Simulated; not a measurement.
Ge2Sb2Te5:
```yaml
crystal:
  lattice:
    - [4.28801, 0.00000, 0.00000]
    - [-2.14401, 3.71353, 0.00000]
    - [0.00000, 0.00000, 55.00000]
  atoms:
    - { symbol: Ge, position: [0.66667, 0.33333, 0.46843] }
    - { symbol: Sb, position: [0.00000, 0.00000, 0.40054] }
    - { symbol: Te, position: [0.00000, 0.00000, 0.50000] }
    - { symbol: Te, position: [0.33333, 0.66667, 0.43761] }
    - { symbol: Te, position: [0.66667, 0.33333, 0.36957] }
    - { symbol: Ge, position: [0.33333, 0.66667, 0.53157] }
    - { symbol: Sb, position: [0.00000, 0.00000, 0.59946] }
    - { symbol: Te, position: [0.66667, 0.33333, 0.56239] }
    - { symbol: Te, position: [0.33333, 0.66667, 0.63043] }
```
Free-standing layer in the xy plane with vacuum along z and no interaction between images.

Relaxed with PBE.

Tabulate the total density of states from PBE in a plane-wave PAW code.

States/eV per cell of 9 atoms, means over 0.25 eV bins, energy of the bin centre from the valence-band maximum.

```tsv
E (eV)	total
-7.86	3.97
-7.61	2.50
-7.36	2.92
-7.11	1.99
-6.86	1.46
-6.61	0.78
-6.36	0.46
-6.11	0.40
-5.86	0.36
-5.61	0.32
-5.36	0.17
-5.11	0.41
-4.86	1.83
-4.61	3.04
-4.36	3.96
-4.11	3.68
-3.86	3.95
-3.61	6.23
-3.36	6.94
-3.11	7.54
-2.86	7.85
-2.61	6.90
-2.36	7.82
-2.11	8.95
-1.86	5.65
-1.61	7.27
-1.36	7.11
-1.11	5.55
-0.86	7.68
-0.61	4.23
-0.36	8.42
-0.11	4.98
0.14	0.00
0.39	0.00
0.64	0.14
0.89	1.15
1.14	7.15
1.39	9.59
1.64	8.64
1.89	5.80
2.14	5.74
2.39	5.49
2.64	8.23
2.89	2.82
3.14	4.62
3.39	4.57
3.64	6.74
3.89	6.32
4.14	6.38
4.39	6.99
4.64	6.79
```

Space group P-3m1. The layer was cut from a bulk crystal (Materials Project mp-1224375); whether it exists free-standing was not checked. Symmetry was held in the PBE relaxation; whether a distortion lowers the energy is not shown. Spin–orbit coupling is left out wherever it is not named.

Potentials: the later of the program's two PAW sets.
